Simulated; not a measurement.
Formation energies at 0 K from r²SCAN (plane waves, PAW), against the elements in the same set-up, with no fitted corrections:

```csv
phase,ΔH_f (eV/atom)
"Ni5Ge3, C2/c (Pearson symbol mS32)",-0.272
"Ni3Ge, Cu3Au type",-0.246
"Ni2Ge, Pnma (Ni on 4c, Ni on 4c, Ge on 4c)",-0.260
"NiGe, Pnma (Ni on 4c, Ge on 4c)",-0.265
```

**Question.** Is NiGe, Pnma (Ni on 4c, Ge on 4c) stable against these phases and the elements?

**Answer.** The lowest competing mixture is 0.80 Ni5Ge3 + 0.20 Ge (fractions of atoms) at -0.217 eV/atom, so it lies 48 meV/atom below it and is stable within this set. The full set behind this holds at least three quarters of the ordered compounds of these elements in the selection from the Crystallography Open Database that was checked; others could change the result.

Standing as an ambient phase not checked: Ni5Ge3, C2/c (Pearson symbol mS32); Ni3Ge, Cu3Au type; Ni2Ge, Pnma (Ni on 4c, Ni on 4c, Ge on 4c). Began spin-polarised and lost the moments: NiGe, Pnma (Ni on 4c, Ge on 4c). All cells were relaxed under the symmetry of their starts (and spin orders); stability against distortions was not tested throughout. Rows with no word on spin ran without spin polarisation. Spin–orbit coupling is left out wherever it is not named.

Potentials: the later of the program's two PAW sets.

Formation energies count from the lowest solids of the elements computed at the same level, not from gases.
